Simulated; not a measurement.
CmSb₃ in the AuCu3-type structure

Computed with an electronic-structure code (plane waves, PAW, 420 eV cutoff): PBEsol, scalar-relativistic, collinear spin, 8×8×8 k-mesh, Gaussian smearing of 0.05 eV. The datasets are the program's generated set soft_2.

```yaml
crystal:
  lattice:
    - [4.68801, 0.00000, 0.00000]
    - [0.00000, 4.68801, 0.00000]
    - [0.00000, 0.00000, 4.68801]
  atoms:
    - { symbol: Cm, position: [0.00000, 0.00000, 0.00000] }
    - { symbol: Sb, position: [0.00000, 0.50000, 0.50000] }
    - { symbol: Sb, position: [0.50000, 0.50000, 0.00000] }
    - { symbol: Sb, position: [0.50000, 0.00000, 0.50000] }
```

The start was a prototype's sites filled with these elements, not a measured cell.

Magnetic state: ferromagnetic, site spin moments Cm 6.58 μB.

The run above is the reference. The same cell was run again with other input settings; several of them aren't fit for production, so the rows show the settings' effect and aren't properties of the material.

| keys changed | outcome | ΔE (meV/atom) | P (GPa) | gap on the mesh (eV) | cell moment (μB) | largest force component (eV/Å) | SCF iterations | rough core-seconds | new warnings |
| --- | --- | --- | --- | --- | --- | --- | --- | --- | --- |
| none (reference) | converged | 0.0 | 0.0 | metal | 6.57 | 0.000 | – | – | – |
| scf.algorithm: "density_mixing"; basis.ecutwfc: 420 → "200 eV"; scf.lower_state_search: "off" | converged | 10992.2 | 4.6 | metal | 6.33 | 0.000 | 15 | 12 | cutoff below recommended |
| basis.ecutwfc: 420 → "600 eV"; basis.ecutrho_ratio: 4 → 9; scf.occupations.width: 0.05 → null; scf.occupations.method: "gaussian" → "tetrahedron_uncorrected" | converged | 29.5 | 0.2 | metal | 6.54 | 0.000 | 17 | 80 | band table not solved further |
| scf.n_extra_bands: 1 | refused | – | – | – | – | – | 0 | 0.25 | – |
| scf.occupations.method: "gaussian" → "methfessel_paxton"; scf.occupations.width: 0.05 → 0.2 | converged | 0.0 | 0.0 | metal | 6.58 | 0.000 | 13 | 40 | stability check not made |
| kpoints.mp_grid.grid: [8, 8, 8] → [6, 6, 6]; scf.eigensolver.kind: "davidson" | converged | 2.5 | 0.1 | metal | 6.67 | 0.000 | 11 | 20 | – |
| hamiltonian.xc: "pbesol" → "pbe"; scf.convergence.dr2_threshold: 1e-06 | converged | – | 3.7 | metal | 6.58 | 0.000 | 9 | 25 | force scf threshold loose; stress scf threshold loose |
| basis.xc_grid: 2 | converged | 0.0 | 0.0 | metal | 6.57 | 0.000 | 11 | 28 | – |
| scf.mixing.preconditioner: "resta" | converged | 0.0 | 0.0 | metal | 6.57 | 0.000 | 11 | 28 | – |

ΔE is the energy with the smearing extrapolated to zero. It is left out where the change alters the Hamiltonian or the spin treatment. The varied runs start from atomic densities (corrected by the program's trained start where that serves), with the default search for lower states unless a row changes it, while the reference went on from a saved state, so a magnet may end in another state whatever the setting.

- Message for «scf.n_extra_bands: 1»: inconsistent input (scf.n_extra_bands): n_bands = 33 cannot host the net starting moment |Σ_I m_I| = 7.0000 μB: with N_el = 63 the majority spin channel must hold (N_el + |M|)/2 = 35.0000 electrons at no more than one per band — at least 35 bands (33 bands cap the reachable moment at 2·n_bands − N_el = 3.0000 μB); …

Question: What happens with these changes: scf.occupations.method: "gaussian" → "tetrahedron_uncorrected"; scf.occupations.width: 0.05 → null; scf.eigensolver.kind: "davidson"?

Answer: outcome converged, ΔE (meV/atom) 32.0, P (GPa) 0.2, gap on the mesh (eV) metal, cell moment (μB) 6.54, largest force component (eV/Å) 0.000, SCF iterations 16, rough core-seconds 50, new warnings band table not solved further.

Of the reference: Without a U the 5f levels of Cm lie too near the Fermi level, so their share of the states there, and what hangs on it, is overstated. No spin–orbit coupling, a notable omission for heavy elements. Site moments are of spin, integrated over atomic spheres. No antiparallel order was tried.
